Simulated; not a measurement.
An input:

Input:
```yaml
crystal:
  lattice:
    - [10.790762014, 0.0, 0.0]
    - [0.0, 3.6665933286, 0.0]
    - [0.0, 0.0, 4.4577985826]
  atoms:
    - { symbol: Ge, position: [0.873931958, 0.25, 0.3651812684] }
    - { symbol: Ge, position: [0.126068042, 0.75, 0.6348187316] }
    - { symbol: Ge, position: [0.626068042, 0.75, 0.8651812684] }
    - { symbol: Ge, position: [0.373931958, 0.25, 0.1348187316] }
    - { symbol: S, position: [0.6530100277, 0.25, 0.5031660324] }
    - { symbol: S, position: [0.3469899723, 0.75, 0.4968339676] }
    - { symbol: S, position: [0.8469899723, 0.75, 0.0031660324] }
    - { symbol: S, position: [0.1530100277, 0.25, 0.9968339676] }
kpoints:
  mp_grid: { grid: [3, 8, 6] }
  band_path:
    path:
      - [[0.0, 0.0, 0.0], [0.5, 0.0, 0.0], [0.5, 0.5, 0.0], [0.0, 0.5, 0.0], [0.0, 0.0, 0.0], [0.0, 0.0, 0.5], [0.5, 0.0, 0.5], [0.5, 0.5, 0.5], [0.0, 0.5, 0.5], [0.0, 0.0, 0.5]]  # Γ-X-S-Y-Γ-Z-U-R-T-Z
      - [[0.5, 0.0, 0.0], [0.5, 0.0, 0.5]]  # X-U
      - [[0.0, 0.5, 0.0], [0.0, 0.5, 0.5]]  # Y-T
      - [[0.5, 0.5, 0.0], [0.5, 0.5, 0.5]]  # S-R
      - [VBM, CBM]
    npoints: 9
basis: { xc_grid: 2 }
hamiltonian:
  xc: pbe
  pseudopotentials: { paw: { folder: ./paw }, kind: paw }
scf:
  n_extra_bands: 16
  convergence: { dr2_threshold: 0.0000000001 }
  occupations: { method: fixed }
checkpoint: { write: static.run }
output:
  forces: true
  stress: true
  eigenvalues: true
  cutoff_correction: 700 eV
  dos:
    e_range: [-15.0, 12.0]
    de: 0.05
    nscf_kmesh: { grid: [4, 11, 10] }
    projected: { site_lists: { cell: [Ge, S] } }
```

### Question
How many symmetry operations and irreducible k-points will the run report?

### Answer
8 operations, 40 of 144 k-points.

### Question
With a cutoff of 420 eV, how many plane waves at Γ?

### Answer
3467.

It took around 5 core-minutes (rough) on shared server cores.

Space group Pnma. The cell was relaxed with PBE under the symmetry of its start. A crystal of weakly bound layers computed without a dispersion correction: the cell and the soft elastic constants depend strongly on that.

Potentials: the earlier of the program's two PAW sets.

The program is a plane-wave DFT code.
